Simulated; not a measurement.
**Property card for K2Te**

K₂Te:
```
K2Te
1.0
    0.00000     4.04610     4.04610
    4.04610     0.00000     4.04610
    4.04610     4.04610     0.00000
K Te
2 1
Direct
  0.75000   0.75000   0.75000
  0.25000   0.25000   0.25000
  0.00000   0.00000   0.00000
```

Space group Fm-3m (No. 225), anti-fluorite; conventional cell a = b = c = 8.092 Å, α = β = γ = 90.00°.

Method: PBEsol in a plane-wave PAW code. Geometry: relaxed at this level of theory. Other levels are named where they apply.

Cell and energy:

```
Property                                                       Value
-----------------------------------------------------  -------------
Volume per atom                                             44.16 Å³
Density                                                   2.58 g/cm³
Formation energy from the elements (no fitted shifts)  -1.00 eV/atom
```

Electronic structure:

```
Quantity                                                                            Value
------------------------------------------------  ---------------------------------------
Band gap                                                               2.16 eV (indirect)
Valence-band maximum                              on the K–Γ line, 22 % of the way from K
Conduction-band minimum                                                              at Γ
Smallest direct gap on the standard path                                          2.23 eV
Electron effective mass                                               0.29 mₑ (isotropic)
Electron effective mass with spin–orbit coupling                      0.29 mₑ (isotropic)
Hole effective mass with spin–orbit coupling           1.6, 1.6, 10 mₑ (principal values)
HSE06 gap on the PBEsol cell                                                      3.02 eV
Gap with spin–orbit coupling                                                      1.95 eV
```

Mechanics:

```
Quantity                                                                       Value
--------------------------------------------  --------------------------------------
Bulk modulus (Birch–Murnaghan fit)                                          14.3 GPa
Pressure derivative B′                                                           4.5
Elastic constants (relaxed ions, GPa)               C11 = 24.1, C12 = 9.3, C44 = 6.7
Mechanical stability                          stable (all eigenvalues of C positive)
Hill bulk and shear moduli                                          14.3 and 7.0 GPa
Young's modulus                                                             18.0 GPa
Poisson's ratio                                                                 0.29
Debye temperature from the elastic constants                                   155 K
```

Dielectric response:

```
Property                                               Result
----------------------------------------  -------------------
Electronic dielectric constant ε∞ (DFPT)                 3.54
Born charges (a third of the trace)       K +0.95, Te -1.91 e
```

Charges:

```
Property                    Result
-------------  -------------------
Bader charges  K +0.74, Te -1.49 e
```

The workflow started from a Materials Project entry (that database holds measured and hypothetical structures alike); the Crystallography Open Database files this formula in space group No. 225, but the cells were not matched. Whether it is the stable phase at ambient conditions was not checked. The cell was relaxed with PBEsol under the symmetry of its start; its stability against distortions is not shown here. The references are the lowest solids computed at this level, not always the standard phases. Spin–orbit coupling is left out wherever it is not named.

Potentials: the later of the program's two PAW sets.
